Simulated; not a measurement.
# Sr₄SnN₄: Sr-87 NMR of the central transition

Cell: a Materials Project structure (computed, not necessarily an observed phase).

Space group P-1 (No. 2); a = 6.4723, b = 6.5340, c = 9.6390 Å, α = 71.38°, β = 79.42°, γ = 67.90°.

| site | Wyckoff | site symmetry | x | y | z |
| --- | --- | --- | --- | --- | --- |
| Sr1 | 2i | 1 | 0.7706 | 0.5772 | 0.1761 |
| Sr3 | 2i | 1 | 0.7416 | 0.2302 | 0.9813 |
| Sr5 | 2i | 1 | 0.7290 | 0.4884 | 0.5695 |
| Sr7 | 2i | 1 | 0.2322 | 0.9567 | 0.6062 |
| Sn | 2i | 1 | 0.7151 | 0.8483 | 0.7567 |
| N11 | 2i | 1 | 0.9797 | 0.7002 | 0.6085 |
| N13 | 2i | 1 | 0.8923 | 0.8327 | 0.9262 |
| N15 | 2i | 1 | 0.5137 | 0.6299 | 0.8057 |
| N17 | 2i | 1 | 0.4935 | 0.8208 | 0.3671 |

One atom of each set is listed.

The numbers come from a DFT calculation (r2SCAN, plane waves and PAW, scalar-relativistic, 500 eV cutoff, Γ-centred 5×5×3 k-points, Fermi–Dirac smearing 0.02 eV).

Sr-87 has I = 9/2 and Q = 305.0 mb (Pyykkö 2018); at 14.1 T its Larmor frequency is ν₀ = 26.1 MHz. Only the quadrupole interaction is simulated: positions count from each site's isotropic chemical shift, and shift anisotropy, dipolar and J coupling are left out.

(1) What does the Sr-87 spectrum (static powder) show for each site?

Results:

(1) 

```
site         first shell  C_Q (MHz)     η  P_Q (MHz)  δ_QIS (ppm)  breadth (kHz)
 Sr1  5 N at 2.61–3.07 Å      -49.5  0.76       54.1        -5961           1150
 Sr3  4 N at 2.53–2.66 Å      -88.5  0.78       97.1       -19220           3717
 Sr5  5 N at 2.54–2.76 Å       86.9  0.31       88.3       -15888           2673
 Sr7  5 N at 2.64–2.78 Å       87.8  0.43       90.6       -16721           2972
```

δ_QIS = −(ν_Q²/30ν₀²)[I(I+1) − 3/4](1 + η²/3) × 10⁶ ppm with ν_Q = 3|C_Q|/[2I(2I−1)]; it falls as 1/B₀² in ppm, and the breadth as 1/B₀ in kHz.

Without spin–orbit coupling (the program notes it for Sr) the gradients can shift by some per cent, and by up to a factor of two, as the program warns.

Hardware: 1 thread of Arm Neoverse V2 (aarch64; 8 cores open to the job, memory cap 2.5 GiB, no GPU), a shared host with a load of 1.0 a core. Wall time 3.7 min, CPU time 3.7 min, peak memory 1.8 GiB.
